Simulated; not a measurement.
ZrSe₂ (CdI2 type)

```yaml
crystal:
  lattice:
    - [3.78852, 0.00000, 0.00000]
    - [-1.89426, 3.28095, 0.00000]
    - [0.00000, 0.00000, 6.18210]
  atoms:
    - { symbol: Zr, position: [0.00000, 0.00000, 0.00000] }
    - { symbol: Se, position: [0.33333, 0.66667, 0.25371] }
    - { symbol: Se, position: [0.66667, 0.33333, 0.74629] }
```

The slice is a (1 -1 0 0) plane (indices of the conventional cell) through the point (0.667, 0.333, 0.746) (fractional), spanned by u = [110] and v = [001] in vectors of this cell: u (3.79 Å) and v (6.18 Å, at 90° to u). It covers one period; positions are fractions (u, v).

All values below come from r2SCAN+rVV10 (plane waves to 500 eV, PAW, scalar-relativistic). k mesh 10×10×6. Inside the PAW spheres the values are not all-electron values, and peaks at nuclei hang on which shells count as valence. ZrSe2 is run without spin polarisation. ZrSe2 was relaxed with its symmetry unable to fall.

### Question
Sketch the density of the highest valence band (whole band, smooth part) on this plane as a map.

### Answer
```
|++++**==::..        ..::==**++|
|@@@@##==::..        ..::==##@@|
|%%##++--..            ..--++##|
|====--..                ..--==|
|::::..                    ..::|
|                              |
|                              |
|                              |
|            ........          |
|          ............        |
|          ....::::....        |
|          ..::::::::..        |
|          ....::::....        |
|          ....::::....        |
|            ........          |
|              ....            |
|                              |
|..                            |
|::::....                ....::|
|==----::..            ..::----|
|**++==--....        ....--==++|
|++++++--::..        ..::--++++|
|..::====::..        ..::====::|
|  ..====::..        ..::====..|
```
Scale: ten equal steps from 0.001 (start of ' ') to 0.212 (end of '@'), in the order ' .:-=+*#%@'. Values: density of the highest valence band (whole band, smooth part) in e/Å³. The map has 15 points along u (two characters each, u = 0 at the left) and 24 along v (v = 0 in the bottom row).
